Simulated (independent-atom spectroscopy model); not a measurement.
Fe₃Pb₄BrO₈: calculated X-ray and electron spectroscopy data

Density 8.029 g/cm³ (from a DFT-relaxed cell); formula mass 1200 g/mol; mass fractions Fe 13.9 %, Pb 68.8 %, Br 6.6 %, O 10.6 %.

**Core-loss edges.** Calculated core-loss signals from Born partial cross sections, each subshell integrated from its own tabulated edge; fine structure, white lines and giant resonances are missing. Listed are K, p, d and f edges from 35 to 3200 eV; where a pair is split by more than 0.35 of the window only the lower edge is given, and overlap of windows is ignored.

Conditions: 80 keV beam, collection semi-angle 20 mrad, window 200 eV.

| edge (eV) | assignment | relative intensity | cross section (b) |
| --- | --- | --- | --- |
| 53 | Fe M2,3 | 81.8 | 85800 |
| 69 | Br M4,5 | 90.5 | 285000 |
| 83 | Pb O2,3 | 89.1 | 70100 |
| 137 | Pb N6,7 | 100.0 | 78700 |
| 182 | Br M2,3 | 7.0 | 21900 |
| 412 | Pb N4,5 | 7.8 | 6140 |
| 532 | O K | 8.8 | 3460 |
| 644 | Pb N3 | 1.7 | 1340 |
| 707 | Fe L2,3 | 5.9 | 6150 |
| 1550 | Br L2,3 | 0.25 | 794 |
| 2484 | Pb M5 | 0.28 | 220 |
| 3066 | Pb M3 | 0.046 | 35.9 |

**Photoelectron survey.** Peak areas are calculated for a homogeneous solid (computed cross sections, dipole angular factors, TPP-2M paths, tabulated binding energies of the elements, no chemical shifts). The TPP-2M gap parameter is set to 0, which shortens the paths if the solid is an insulator. Listed are full shells bound by more than 14 eV, with kinetic energy above 150 eV and area above 1 % of the strongest (a doublet is listed only if both partners pass the cuts on binding and kinetic energy, and then whole if its stronger partner passes 1 %); Auger lines and the 2s levels of N, O and F are left out, and shallow levels are bands in real solids.

Conditions: photon energy 1486.7 eV, 45° between source and analyser.

| binding energy (eV) | assignment | relative intensity |
| --- | --- | --- |
| 18.1 | Pb 5d5/2 | 12.7 |
| 20.7 | Pb 5d3/2 | 9.1 |
| 52.7 | Fe 3p | 9.6 |
| 69.0 | Br 3d5/2 | 3.4 |
| 70.0 | Br 3d3/2 | 2.3 |
| 83.3 | Pb 5p3/2 | 10.1 |
| 91.3 | Fe 3s | 3.9 |
| 106.4 | Pb 5p1/2 | 3.9 |
| 136.9 | Pb 4f7/2 | 100.0 |
| 141.7 | Pb 4f5/2 | 78.4 |
| 147.0 | Pb 5s | 3.8 |
| 182.0 | Br 3p3/2 | 5.9 |
| 189.0 | Br 3p1/2 | 3.0 |
| 257.0 | Br 3s | 2.5 |
| 412.2 | Pb 4d5/2 | 85.4 |
| 434.3 | Pb 4d3/2 | 58.4 |
| 532.0 | O 1s | 30.6 |
| 643.5 | Pb 4p3/2 | 34.5 |
| 706.8 | Fe 2p3/2 | 38.8 |
| 719.9 | Fe 2p1/2 | 19.9 |
| 761.9 | Pb 4p1/2 | 10.3 |
| 844.6 | Fe 2s | 13.6 |
| 891.8 | Pb 4s | 7.8 |
